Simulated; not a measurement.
Input file for the program:

Input:
```yaml
crystal:
  lattice:
    - [5.1575075261, 0.0, 0.0]
    - [-2.5787537631, 4.4665325379, 0.0]
    - [0.0, 0.0, 3.6649648314]
  atoms:
    - { symbol: B, position: [0.6666666667, 0.3333333333, 0.0] }
    - { symbol: C, position: [0.8412222915, 0.6824445829, 0.0] }
    - { symbol: C, position: [0.6824445829, 0.8412222915, 0.0] }
    - { symbol: C, position: [0.8412222915, 0.1587777085, 0.0] }
    - { symbol: C, position: [0.1587777085, 0.3175554171, 0.0] }
    - { symbol: B, position: [0.3333333333, 0.6666666667, 0.0] }
    - { symbol: C, position: [0.1587777085, 0.8412222915, 0.0] }
    - { symbol: C, position: [0.3175554171, 0.1587777085, 0.0] }
kpoints:
  mp_grid: { grid: [9, 9, 11] }
basis: { xc_grid: 2 }
hamiltonian:
  xc: pbe
  dispersion: d3bj
  pseudopotentials: { paw: { folder: ./paw }, kind: paw }
scf:
  occupations: { method: gaussian, width: 0.05 }
relax:
  f_tol: 0.01
  max_steps: 60
  cell: { stress_tol: 0.03 }
output: { eigenvalues: true }
```

Output (shortened):

```
Pseudopotential: B, paw, valence charge 3
Pseudopotential: C, paw, valence charge 4
Functional definition: PBE
Crystal: 8 atoms, lattice volume = 84.427 Å³
Basis set: ecut = 420 eV, 1651 PW (Γ), exchange–correlation on 72×72×50 points (8 copies of the dense FFT grid, shifted against one another)
Bands: 23, of which v1, the nominal top of the filled ones, is band 15 counted from 1 (14 counted from 0)
Symmetry: 24 space group operations
Space group: P6/mmm (ITA 191), of the structure as read, at distance tolerance 4.4e-5 Å
k-points: 72 of 891
SCF iter   1: F=—  HF=-1822.327086 eV  |F-HF|=—  |Δ(HF+E_count)|=         —  Δρ=1.25e-1  dr2=1.26e1  ethr=3.10e-3  ⟨swp⟩=6.0  Hψ=8217  notcnv=0  defer=9
preconditioner: auto → Resta (q_TF=auto, 2.296 Å⁻¹)
SCF iter   2: F=—  HF=-1818.415322 eV  |F-HF|=—  |Δ(HF+E_count)|=    3.91e0  Δρ=6.29e-2  dr2=3.47e0  ethr=3.10e-3  ⟨swp⟩=3.0  Hψ=3918  notcnv=0  defer=236
SCF iter   3: F=—  HF=-1816.945545 eV  |F-HF|=—  |Δ(HF+E_count)|=    1.47e0  Δρ=6.58e-3  dr2=7.39e-2  ethr=3.10e-3  ⟨swp⟩=3.3  Hψ=3509  notcnv=0  defer=238
SCF iter   4: F=—  HF=-1816.944193 eV  |F-HF|=—  |Δ(HF+E_count)|=   1.35e-3  Δρ=3.16e-3  dr2=8.05e-3  ethr=2.46e-4  ⟨swp⟩=3.0  Hψ=3302  notcnv=0  defer=230
SCF iter   5: F=—  HF=-1816.952579 eV  |F-HF|=—  |Δ(HF+E_count)|=   8.39e-3  Δρ=5.02e-4  dr2=4.84e-4  ethr=2.68e-5  ⟨swp⟩=2.3  Hψ=2493  notcnv=0  defer=230
SCF iter   6: F=—  HF=-1816.953203 eV  |F-HF|=—  |Δ(HF+E_count)|=   6.24e-4  Δρ=1.03e-4  dr2=7.80e-6  ethr=1.61e-6  ⟨swp⟩=2.0  Hψ=2641  notcnv=0  defer=230
SCF iter   7: F=—  HF=-1816.953271 eV  |F-HF|=—  |Δ(HF+E_count)|=   6.79e-5  Δρ=8.65e-6  dr2=7.84e-8  ethr=3.33e-10  ⟨swp⟩=11.9  Hψ=12399  notcnv=0
SCF iter   8: F=-1816.953272 eV  HF=-1816.953272 eV  |F-HF|=7.08e-9  |Δ(HF+E_count)|=   3.21e-7  Δρ=1.62e-6  dr2=3.63e-9  ethr=2.61e-10  ⟨swp⟩=3.5  Hψ=6330  notcnv=0
SCF 1 converged in 8 iterations: F = -1816.953272 eV  dr2 = 3.63e-9
relax step   1: F+E_penalty+E_count = -1816.95327165 eV  Δ(F+E_penalty+E_count) = +0.000e0 eV  max|allowed force component| = 6.179e-6 eV/Å  Δτ_max = 0.0000 Å  P = +0.088 GPa  Ω = 84.427 Å³  (8 SCF iters, dr2 threshold 1.00e-7 eV, accepted)
Crystal: 8 atoms, lattice volume = 84.686 Å³
iter 1 solved again at ethr=1.05e-6 eV; its pass at ethr=3.10e-3 eV (dr2=3.14e-4 eV) is discarded
SCF iter   1: F=—  HF=-1816.952991 eV  |F-HF|=—  |Δ(HF+E_count)|=         —  Δρ=4.15e-4  dr2=2.35e-4  ethr=1.05e-6  ⟨swp⟩=2.0  Hψ=9263  notcnv=0
preconditioner: auto → Kerker (q_TF=auto, 2.295 Å⁻¹)
SCF iter   2: F=—  HF=-1816.952950 eV  |F-HF|=—  |Δ(HF+E_count)|=   4.11e-5  Δρ=2.54e-4  dr2=1.08e-4  ethr=7.84e-7  ⟨swp⟩=1.0  Hψ=1656  notcnv=0
SCF iter   3: F=—  HF=-1816.952918 eV  |F-HF|=—  |Δ(HF+E_count)|=   3.11e-5  Δρ=6.83e-5  dr2=8.09e-6  ethr=3.59e-7  ⟨swp⟩=2.7  Hψ=2822  notcnv=0
SCF iter   4: F=—  HF=-1816.952984 eV  |F-HF|=—  |Δ(HF+E_count)|=   6.54e-5  Δρ=2.45e-5  dr2=5.16e-7  ethr=2.70e-8  ⟨swp⟩=3.0  Hψ=2918  notcnv=0
SCF iter   5: F=-1816.952985 eV  HF=-1816.952985 eV  |F-HF|=4.84e-8  |Δ(HF+E_count)|=   1.03e-6  Δρ=4.16e-6  dr2=8.77e-9  ethr=9.64e-11  ⟨swp⟩=3.9  Hψ=7486  notcnv=0
SCF 2 converged in 5 iterations: F = -1816.952985 eV  dr2 = 8.77e-9
relax step   2: F+E_penalty+E_count = -1816.95298488 eV  Δ(F+E_penalty+E_count) = +2.868e-4 eV  max|allowed force component| = 2.256e-4 eV/Å  Δτ_max = 0.0000 Å  P = +0.041 GPa  Ω = 84.686 Å³  energy of the carried Pulay correction = -3.998e-4 eV  (5 SCF …
Crystal: 8 atoms, lattice volume = 84.804 Å³
iter 1 solved again at ethr=2.24e-7 eV; its pass at ethr=3.10e-3 eV (dr2=6.73e-5 eV) is discarded
SCF iter   1: F=—  HF=-1816.952764 eV  |F-HF|=—  |Δ(HF+E_count)|=         —  Δρ=1.91e-4  dr2=5.13e-5  ethr=2.24e-7  ⟨swp⟩=2.0  Hψ=8915  notcnv=0
preconditioner: auto → Kerker (q_TF=auto, 2.294 Å⁻¹)
SCF iter   2: F=—  HF=-1816.952823 eV  |F-HF|=—  |Δ(HF+E_count)|=   5.88e-5  Δρ=1.17e-4  dr2=2.31e-5  ethr=1.71e-7  ⟨swp⟩=1.3  Hψ=1743  notcnv=0
SCF iter   3: F=—  HF=-1816.952815 eV  |F-HF|=—  |Δ(HF+E_count)|=   7.36e-6  Δρ=3.17e-5  dr2=1.69e-6  ethr=7.71e-8  ⟨swp⟩=2.7  Hψ=2825  notcnv=0
SCF iter   4: F=—  HF=-1816.952815 eV  |F-HF|=—  |Δ(HF+E_count)|=   1.74e-7  Δρ=1.01e-5  dr2=8.66e-8  ethr=5.62e-9  ⟨swp⟩=3.0  Hψ=2964  notcnv=0
SCF iter   5: F=-1816.952815 eV  HF=-1816.952815 eV  |F-HF|=7.61e-9  |Δ(HF+E_count)|=   2.05e-7  Δρ=1.74e-6  dr2=1.55e-9  ethr=1.75e-11  ⟨swp⟩=3.6  Hψ=7062  notcnv=0
SCF 3 converged in 5 iterations: F = -1816.952815 eV  dr2 = 1.55e-9
relax step   3: F+E_penalty+E_count = -1816.95281545 eV  Δ(F+E_penalty+E_count) = +1.694e-4 eV  max|allowed force component| = 1.870e-4 eV/Å  Δτ_max = 0.0000 Å  P = +0.004 GPa  Ω = 84.804 Å³  energy of the carried Pulay correction = -5.824e-4 eV  (5 SCF …
Crystal: 8 atoms, lattice volume = 84.804 Å³
iter 1 solved again at ethr=6.87e-8 eV; its pass at ethr=3.10e-3 eV (dr2=2.06e-5 eV) is discarded
SCF iter   1: F=—  HF=-1816.953328 eV  |F-HF|=—  |Δ(HF+E_count)|=         —  Δρ=1.68e-5  dr2=2.87e-8  ethr=6.87e-8  ⟨swp⟩=3.4  Hψ=13504  notcnv=0
preconditioner: auto → Kerker (q_TF=auto, 2.294 Å⁻¹)
SCF iter   2: F=—  HF=-1816.953395 eV  |F-HF|=—  |Δ(HF+E_count)|=   6.68e-5  Δρ=9.18e-6  dr2=7.64e-9  ethr=9.58e-11  ⟨swp⟩=3.0  Hψ=3377  notcnv=0
SCF iter   3: F=—  HF=-1816.953395 eV  |F-HF|=—  |Δ(HF+E_count)|=   3.93e-7  Δρ=9.70e-7  dr2=2.53e-10  ethr=2.55e-11  ⟨swp⟩=2.0  Hψ=2736  notcnv=0
SCF iter   4: F=—  HF=-1816.953395 eV  |F-HF|=—  |Δ(HF+E_count)|=   2.69e-9  Δρ=3.55e-7  dr2=7.41e-11  ethr=1.00e-12  ⟨swp⟩=8.7  Hψ=8598  notcnv=0
SCF iter   5: F=-1816.953395 eV  HF=-1816.953395 eV  |F-HF|=1.35e-10  |Δ(HF+E_count)|=  6.49e-10  Δρ=1.51e-7  dr2=2.46e-11  ethr=1.00e-12  ⟨swp⟩=6.0  Hψ=6863  notcnv=0
SCF 4 converged in 5 iterations: F = -1816.953395 eV  dr2 = 2.46e-11
relax step   4: F+E_penalty+E_count = -1816.95339492 eV  Δ(F+E_penalty+E_count) = -5.795e-4 eV  max|allowed force component| = 2.466e-4 eV/Å  Δτ_max = 0.0000 Å  P = +0.016 GPa  Ω = 84.804 Å³  stress off target by 2.21e-2 GPa  SCF on the basis re-selected at …
basis re-selected at this cell: Δ(F+E_penalty+E_count) = -5.795e-4 eV, ΔP = +0.011 GPa vs the last step
the relaxation is at rest under the 24 symmetry operations that the run kept from its start: a minimum is not shown …
SCF converged after 5 iterations
Stability not checked: this state was not tested for a lower state beside it, because too few of the mixer's solves of this state at the end of the SCF gave a …
Free energy (F): -1816.953395 eV
Harris-Foulkes:  -1816.953395 eV  (|F-HF|=1.35e-10)
Internal energy: -1816.952508 eV  (E = F + TS)
E sigma→0 (E₀):  -1816.952952 eV
Entropy (-TS):   -0.000886 eV (-0.111 meV/atom)
Fermi energy:    3.620195 eV
--- Per-component energies (eV) ---
  E_band       = -83.544874
  E_kinetic    = 622.669629
  E_local      = -1170.514564  (includes V_loc(G=0)·N_el)
  E_nonlocal   = 160.045356
  E_hartree    = 388.485882
  E_xc         = -345.148217
  E_vxc        = -420.862361  (∫ρ·V_xc dr)
  E_paw        = -756.618318  (= ΣΔE_a)
  E_vpaw       = -51.854943  (= ΣTr[D̂ρ^β])
  E_aug_tail   = 0.000115  (compensation charges beyond the density's cutoff)
  E_ewald      = -714.778278
  E_disp       = -1.094113  (pairwise vdW)
  E_smearing   = -0.000886  (= −TS)
  E_closure    = 0.000000  (closes the sum)
  Σ components = -1816.953395   (vs F -1816.953395, Δ=0.00e0)
  [band-id]    e_kinetic+e_local+e_nonlocal+2·e_hartree+e_vxc+e_vpaw+e_augmentation_tail = -83.545005   (vs E_band -83.544874, Δ=-1.31e-4)
--- Forces (eV/Å), atoms counted from 1 ---
  atom   1  B      0.00000000     0.00000000     0.00000000
  atom   2  C      0.00000000     0.00024663     0.00000000
  atom   3  C      0.00021359     0.00012332     0.00000000
  atom   4  C      0.00021359    -0.00012332     0.00000000
  atom   5  C      0.00000000    -0.00024663     0.00000000
  atom   6  B      0.00000000     0.00000000     0.00000000
  atom   7  C     -0.00021359     0.00012332     0.00000000
  atom   8  C     -0.00021359    -0.00012332     0.00000000
  max |Σ_I F_I| component: 3.70e-17 eV/Å
--- Stress (GPa, compression-positive) ---
        0.012427       0.000000       0.000000
        0.000000       0.012427       0.000000
        0.000000       0.000000       0.022104
  P = ⅓ Tr σ = 0.0157 GPa (0.157 kbar)
--- Band table (eV; the first three rows and the last of 72) ---
  k-point 0: bands = ["-12.5995", "-8.6467", "-8.6467", "-6.3289", "-6.3289", "-5.3048", "-3.9813", "-1.0865", "-0.5399", "1.0555", "1.0555", "3.4152", "3.4152", "3.5953", "3.5953", "6.1840", "7.8745", "7.8745", "8.9234", "9.0547", "12.3152", "12.3152", "13.4449"]
  k-point 1: bands = ["-12.5864", "-8.6376", "-8.6376", "-6.3200", "-6.3200", "-5.2915", "-3.9639", "-1.0843", "-0.6750", "1.0590", "1.0590", "3.3331", "3.3331", "3.5983", "3.5983", "6.0468", "7.7527", "7.7527", "8.6435", "9.4660", "12.3391", "12.3391", "13.5478"]
  k-point 2: bands = ["-12.5510", "-8.6129", "-8.6129", "-6.2957", "-6.2957", "-5.2546", "-3.9164", "-1.0785", "-1.0140", "1.0688", "1.0688", "3.1221", "3.1221", "3.6066", "3.6066", "5.7038", "7.4481", "7.4481", "8.1903", "10.3518", "12.4038", "12.4038", "13.7632"]
  k-point 71: bands = ["-11.7713", "-9.8284", "-9.8284", "-5.3959", "-5.3959", "-3.4884", "-0.9289", "-0.9289", "-0.6099", "-0.5148", "0.2039", "0.6001", "0.6001", "1.1982", "1.1982", "5.5370", "5.5370", "11.4281", "11.4281", "11.5153", "13.8391", "15.0731", "15.4651"]
--- Relaxed structure (3 steps of the walk, 3 accepted, 1 SCFs on fresh bases) ---
  F+E_penalty+E_count = -1816.95339492 eV   max|allowed force component| = 2.466e-4 eV/Å   (the final SCF, on the basis selected at the relaxed cell)
  cell:  # Å, volume = 84.8039 Å³
    - [5.158105674899783, 2.8870875122038703e-11, 0.0]
    - [-2.579052837474894, 4.467050549853453, 0.0]
    - [0.0, 0.0, 3.6804834272954094]
  atoms:
    - { symbol: B, position: [0.6666666666666669, 0.33333333333333337, 0.0] }
    - { symbol: C, position: [0.841226192159807, 0.6824523843196137, 0.0] }
    - { symbol: C, position: [0.6824523843196135, 0.841226192159807, 0.0] }
    - { symbol: C, position: [0.841226192159807, 0.15877380784019327, 0.0] }
    - { symbol: C, position: [0.1587738078401932, 0.31754761568038636, 0.0] }
    - { symbol: B, position: [0.33333333333333337, 0.6666666666666669, 0.0] }
    - { symbol: C, position: [0.15877380784019318, 0.841226192159807, 0.0] }
    - { symbol: C, position: [0.31754761568038636, 0.15877380784019324, 0.0] }
```

Cost: roughly 60 core-seconds on shared cores.

The start of the workflow was typed in or built on a structure type; neither database checked (COD, Materials Project) lists it. Its standing as an ambient phase is unchecked. The PBE+D3(BJ) relaxation kept the symmetry of its start; whether a distortion lowers the energy is not shown. Its formation energy is positive at this level, so the cell may be metastable or incomplete.

Potentials: the earlier of the program's two PAW sets.

The program is a plane-wave DFT code.
